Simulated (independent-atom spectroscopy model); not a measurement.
Calculated thin-foil intensities (RBEB ionisation, xraylib yields and rates) for an ideal detector. Only a fixed set of main lines is modelled (Kα, Kβ; from Sc Lℓ, Lη, Lα, Lβ1-4,6,15, Lγ1-3; from Gd Mα and Mβ, which are rough), and Siegbahn partners within 80 eV are merged at their weighted mean. Lines under 0.5 % are left out. Conditions: 120 keV beam, spectrum up to 40 keV.

Question: Every element of the compound shows at least one peak. Which elements are present, and in what ratio?

```csv
energy (keV),relative intensity
0.677,89.9
2.347,100.0
2.444,51.6
5.228,8.0
5.722,3.5
5.723,0.53
5.829,0.78
6.090,1.3
6.604,0.59
9.184,2.9
10.450,5.6
10.551,49.1
11.349,0.51
12.142,0.71
12.307,2.4
12.614,18.6
12.620,10.5
12.794,2.6
14.765,3.8
15.097,0.62
15.216,0.73
37.361,0.56
```

In this model the signal per atom, relative to the largest, is 0.370 for the peak at 0.677, 1.00 for the peak at 2.347, 0.562 for the peak at 5.228.

Answer: NdPb₇F₁₇. Assignments: 0.677 F Kα1,2, 2.347 Pb Mα1,2, 2.444 Pb Mβ, 5.228 Nd Lα1,2, 5.722 Nd Lβ1, 5.723 Nd Lβ4, 5.829 Nd Lβ3, 6.090 Nd Lβ2,15, 6.604 Nd Lγ1, 9.184 Pb Lℓ, 10.450 Pb Lα2, 10.551 Pb Lα1, 11.349 Pb Lη, 12.142 Pb Lβ6, 12.307 Pb Lβ4, 12.614 Pb Lβ1, 12.620 Pb Lβ2,15, 12.794 Pb Lβ3, 14.765 Pb Lγ1, 15.097 Pb Lγ2, 15.216 Pb Lγ3, 37.361 Nd Kα1. Intensity over signal per atom gives F 89.9/0.370 ≈ 240, Pb 100.0/1.00 ≈ 100, Nd 8.0/0.562 ≈ 14, in the ratio 17 : 7 : 1.
